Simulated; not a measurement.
An input:

Input:
```yaml
crystal:
  lattice:
    - [3.45661, 0.0, 0.0]
    - [0.0, 3.45661, 0.0]
    - [0.0, 0.0, 3.45661]
  atoms:
    - { symbol: Ta, position: [0.0, 0.0, 0.0] }
    - { symbol: Zr, position: [0.5, 0.5, 0.5] }
kpoints:
  mp_grid: { grid: [10, 10, 10] }
basis: { xc_grid: 2 }
hamiltonian:
  xc: pbe
  pseudopotentials: { kind: paw }
scf:
  occupations: { method: gaussian, width: 0.1 }
relax:
  f_tol: 0.02
  max_steps: 150
  cell: {}
output: { eigenvalues: true }
```

Q: How many symmetry operations and irreducible k-points will the run report?

A: 48 operations, 56 of 1000 k-points.

Q: With a cutoff of 420 eV, how many plane waves at Γ?

A: 799.

It took very roughly 12 core-seconds on shared server cores.

Space group Pm-3m (CsCl type). The start of the workflow was typed in or built on a structure type; neither database checked (COD, Materials Project) lists it. It is a hypothetical ordered cell. The cell was relaxed with PBE under the symmetry of its start; whether a distortion lowers the energy is not shown. The run is not spin-polarised. Its formation energy is positive at this level, so the cell is unstable against separation into the elements. Scalar-relativistic: spin–orbit coupling is off unless named, which matters more the heavier the elements.

Potentials: the later of the program's two PAW sets.

The program is a plane-wave DFT code.
